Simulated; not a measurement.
## How far is this InSb5 from the hull?

Computed with DFT PBE, scalar-relativistic, plane waves, PAW. All cells share a 420 eV cutoff and Γ-centred k meshes spaced at most about 0.3 Å⁻¹ (about 0.25 or finer for metals, 2π included). No spin polarisation.

The zero of energy is the elements' standard structures at the same level; no fitted shifts are applied.

All energies are static (0 K, no zero-point motion). Spin–orbit coupling, which can matter for Sb, is left out.

The competitors are the elements and 5 reference phases of this chemical system (from databases or known types: In2Sb, In3Sb, In5Sb3, InSb, InSb3), relaxed at the same level; other known phases may be missing.

The candidate was reached from: random cell.

```xyz
6
Lattice="6.1931 0.0000 0.0000 -3.0965 5.3634 0.0000 0.0000 0.0000 9.1479" Properties=species:S:1:pos:R:3 pbc="T T T"
In    0.0000    0.0000    0.0000
Sb    3.0965    0.0000    4.5739
Sb   -1.5483    2.6817    4.5739
Sb    1.5483    2.6817    4.5739
Sb    0.0000    0.0000    6.0459
Sb    0.0000    0.0000    3.1020
```

**Question.** Where does it stand against these competitors?

**Answer.** Not stable. Its formation energy is 0.527 eV/atom. The lowest competing mixture at this composition is this:

| phase | space group | source | share of atoms | ΔE_f (eV/atom) |
| --- | --- | --- | --- | --- |
| Sb | - | element | 0.6667 | -0.0015 |
| InSb | F-43m (No. 216) | COD | 0.3333 | -0.128 |

The lowest database cell of Sb (-0.0015) lies slightly below the reference, hence the non-zero entry.

The mixture lies at -0.044 eV/atom, and the candidate lies 0.57 eV/atom above it. The candidate matches no cell in the subsets of the Crystallography Open Database and the Materials Project at hand. The margin is far too high for a likely synthesis. It holds Sb–Sb nets (shortest 2.94 Å).
